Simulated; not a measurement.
An input:

Input:
```yaml
crystal:
  lattice:
    - [4.7920590299, 4.5349806193, 0.0]
    - [-4.7920590299, 4.5349806193, 0.0]
    - [-3.397181716, 0.0, 8.5747323598]
  atoms:
    - { symbol: K, position: [0.2555599805, 0.8509059218, 0.9813489595] }
    - { symbol: K, position: [0.7444400195, 0.1490940782, 0.0186510405] }
    - { symbol: K, position: [0.8509059218, 0.2555599805, 0.5186510405] }
    - { symbol: K, position: [0.1490940782, 0.7444400195, 0.4813489595] }
    - { symbol: K, position: [0.6467443761, 0.6467443761, 0.75] }
    - { symbol: K, position: [0.3532556239, 0.3532556239, 0.25] }
    - { symbol: B, position: [0.716761508, 0.716761508, 0.25] }
    - { symbol: B, position: [0.283238492, 0.283238492, 0.75] }
    - { symbol: As, position: [0.5896708069, 0.8539416276, 0.3565182368] }
    - { symbol: As, position: [0.4103291931, 0.1460583724, 0.6434817632] }
    - { symbol: As, position: [0.8539416276, 0.5896708069, 0.1434817632] }
    - { symbol: As, position: [0.1460583724, 0.4103291931, 0.8565182368] }
kpoints:
  mp_grid: { grid: [5, 5, 4] }
  band_path:
    path:
      - [[0.0, 0.0, 0.0], [0.0, 0.0, 0.5], [0.4098931891, 0.4098931891, 0.5]]  # Γ-A-I_2
      - [[-0.4098931891, 0.5901068109, 0.5], [-0.5, 0.5, 0.5], [0.0, 0.0, 0.0], [0.5, 0.5, 0.0]]  # I-M_2-Γ-Y
      - [[0.0, 0.5, 0.5], [0.0, 0.0, 0.0], [0.0, 0.5, 0.0]]  # L_2-Γ-V_2
      - [VBM, CBM]
    npoints: 16
hamiltonian:
  xc: r2scan
  pseudopotentials: { kind: paw }
scf:
  n_extra_bands: 24
  convergence: { dr2_threshold: 0.0000000001 }
  occupations: { method: fixed }
checkpoint: { write: static.run }
output:
  forces: true
  stress: true
  eigenvalues: true
  cutoff_correction: 700 eV
  dos:
    e_range: [-15.0, 12.0]
    de: 0.05
    nscf_kmesh: { grid: [7, 7, 5] }
    projected: { site_lists: { cell: [As, B, K] } }
```

### Question
How many symmetry operations and irreducible k-points will the run report?

### Answer
4 operations, 33 of 100 k-points.

### Question
With a cutoff of 500 eV, how many plane waves at Γ?

### Answer
9467.

It took around 26 core-minutes (rough) on shared server cores.

Space group C2/c. The workflow started from a Materials Project entry (that database holds measured and hypothetical structures alike); the Crystallography Open Database copy checked does not list it. Its standing as an ambient phase is unchecked. The cell was relaxed with r²SCAN under the symmetry of its start; its stability against distortions is not shown here.

Potentials: the later of the program's two PAW sets.

The program is a plane-wave DFT code.
